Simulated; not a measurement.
AgI (zinc blende, F-43m), r²SCAN (plane waves, PAW): ε∞ = 4.64, cell volume 71.08 Å³. Infrared-active transverse modes:

| ω_TO (cm⁻¹) | oscillator strength S_xx (e²/amu) |
|---|---|
| 96.3 | 0.02579 |

Compute the static dielectric constant.

Each mode adds (4.921e7/V) S/ω²: 1.93. So ε0 = 6.56.

What LO frequency does the Lyddane–Sachs–Teller relation give?

ω_LO = ω_TO √(ε0/ε∞) = 115 cm⁻¹.

The r²SCAN relaxation kept the symmetry of its start. No spin polarisation was allowed. Spin–orbit coupling is left out wherever it is not named.

Potentials: the earlier of the program's two PAW sets.
